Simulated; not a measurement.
Formation energies at 0 K from DFT-r²SCAN with PAW potentials, against the elements in the same set-up, with no fitted corrections:

```
phase                                       ΔH_f (eV/atom)
------------------------------------------  --------------
Si2Ni, fluorite or antifluorite type                -0.351
SiNi3, Cu3Au type                                   -0.437
SiNi2, Pnma (Ni on 4c, Ni on 4c, Si on 4c)          -0.530
```

**Question.** Is SiNi, Pnma (Ni on 4c, Si on 4c) stable against these phases and the elements? Estimate its formation energy too.

**Answer.** Its ΔH_f is -0.477 eV/atom. The lowest competing mixture is 0.50 Si2Ni + 0.50 SiNi2 (fractions of atoms) at -0.441 eV/atom, so it lies 36 meV/atom below it and is stable within this set. The full set behind this holds at least three quarters of the ordered compounds of these elements in the selection from the Crystallography Open Database that was checked; others could change the result.

Began spin-polarised and lost the moments: SiNi, Pnma (Ni on 4c, Si on 4c); Si2Ni, fluorite or antifluorite type; SiNi2, Pnma (Ni on 4c, Ni on 4c, Si on 4c). All cells were relaxed under the symmetry of their starts (and spin orders); stability against distortions was not tested throughout. Rows with no word on spin ran without spin polarisation.

Potentials: the later of the program's two PAW sets.

Formation energies count from the lowest solids of the elements computed at the same level, not from gases.
